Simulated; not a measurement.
GaN (wurtzite), relaxed and computed with several functionals (plane waves, PAW).

```csv
functional,a (Å),c (Å),V (Å³/atom),gap (eV),B₀ by P(V) fit (GPa)
r²SCAN,[?],[?],[?],[?],[?]
HSE06,3.185,5.179,11.37,3.20,198
PBE,3.219,5.243,11.76,1.71,172
LDA,3.152,5.138,11.05,2.13,202
```

Problem. Complete the blanks.

Solution. 
- r²SCAN, a (Å): 3.183
- r²SCAN, c (Å): 5.184
- r²SCAN, V (Å³/atom): 11.37
- r²SCAN, gap (eV): 2.35
- r²SCAN, B₀ by P(V) fit (GPa): 196

All cells were relaxed under the symmetry of their starts (and spin orders); stability against distortions was not tested throughout. Scalar-relativistic: spin–orbit coupling is off unless named, which matters more the heavier the elements.

Potentials: the earlier of the program's two PAW sets. The files were generated under PBE; for other functionals the program regenerates the frozen cores, and for LDA and PBEsol the local potential too.

The program is a plane-wave DFT code.
